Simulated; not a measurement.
## How the vibrations of CsO2 change with volume

Level of theory: DFT LDA, scalar-relativistic, plane waves, PAW. Settings: 420 eV plane-wave cutoff, Γ-centred 14×14×14 mesh, Gaussian smearing of 0.20 eV. Collinear spin, site moments 0.0, 0.3, 0.3 μB. Phonons by linear response, acoustic sum rule imposed.

The cell, relaxed at this level:
```cif
data_structure
_symmetry_space_group_name_H-M 'I4/mmm'
_symmetry_Int_Tables_number 139
_cell_length_a 4.2058
_cell_length_b 4.2058
_cell_length_c 7.0015
_cell_angle_alpha 90.000
_cell_angle_beta 90.000
_cell_angle_gamma 90.000
_cell_volume 123.85
loop_
_atom_site_label
_atom_site_type_symbol
_atom_site_symmetry_multiplicity
_atom_site_Wyckoff_symbol
_atom_site_fract_x
_atom_site_fract_y
_atom_site_fract_z
_atom_site_occupancy
Cs1 Cs 2 a 0.00000 0.00000 0.00000 1
O1 O 4 e 0.00000 0.00000 0.40628 1
```

In a metal, frequencies depend on the k mesh and the smearing, soft modes most. Spin–orbit coupling is left out, which matters for heavy elements. A semilocal functional can close a gap that the real compound has.

Cells at 0.98 and 1.02 times the equilibrium volume were relaxed in shape and atoms as far as symmetry leaves them free; γ = −d ln ν / d ln V, modes matched by rank.

Problem. Give the optical frequencies at Γ (cm⁻¹) at the three volumes and the mode Grüneisen parameters.

Solution.
```json
{"0.98 V": "159", "V": "151", "1.02 V": "144", "γ": "2.58", "degeneracy": "2"}
{"0.98 V": "186", "V": "178", "1.02 V": "169", "γ": "2.33", "degeneracy": "1"}
{"0.98 V": "205", "V": "197", "1.02 V": "189", "γ": "2.03", "degeneracy": "2"}
{"0.98 V": "1219", "V": "1217", "1.02 V": "1216", "γ": "0.08", "degeneracy": "1"}
```

Problem. What pressures hold the two strained cells, and what bulk modulus follows?

Solution. 0.64 GPa at 0.98 V and -0.56 GPa at 1.02 V, so B = −dP/d ln V ≈ 30 GPa.

Wall-clock times, where recorded: LDA fixed-volume relaxation (2 runs, 3 atoms), 2 to 2.6 min each; LDA cell relaxation (3 atoms), 2.6 min; LDA phonon run (3 runs), 3.5 to 3.9 min each. They ran on one thread of Intel Xeon Platinum 8488C (Sapphire Rapids). Launch command: `dft run input.yaml --threads 1 --pin off --max-ram 3072MiB --backend cpu --events-out ev --progress --plain --runs-dir out`. Each time covers all that its run computed. The hosts were shared with other jobs. The program was a development build.
